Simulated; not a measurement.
**Question.** Each is relaxed and computed with an electronic-structure code at the r²SCAN level (PAW). Which is the only metal?
A) ScGeCN, P3m1 (Sc on 1b, Ge on 1c, C on 1b, N on 1c)
B) B2CO, chalcopyrite
C) WC, P-6m2 (W on 1a, C on 1f)
D) SiGeC2, P-4m2 (Si on 1a, C on 2g, Ge on 1c)

**Answer.** C, WC, P-6m2 (W on 1a, C on 1f). WC: metal; SiGeC2: gap 1.80 eV (indirect); ScGeCN: gap 2.58 eV (indirect); B2CO: gap 3.47 eV (indirect). Typed or built starts, not in the databases checked: SiGeC2, P-4m2 (Si on 1a, C on 2g, Ge on 1c); ScGeCN, P3m1 (Sc on 1b, Ge on 1c, C on 1b, N on 1c); B2CO, chalcopyrite. All cells were relaxed under the symmetry of their starts (and spin orders); stability against distortions was not tested throughout. Named crystals with no word on spin ran without spin polarisation. Spin–orbit coupling is left out wherever it is not named.

Potentials: the earlier of the program's two PAW sets. The files were generated under PBE; for other functionals the program regenerates the frozen cores, and for LDA and PBEsol the local potential too.
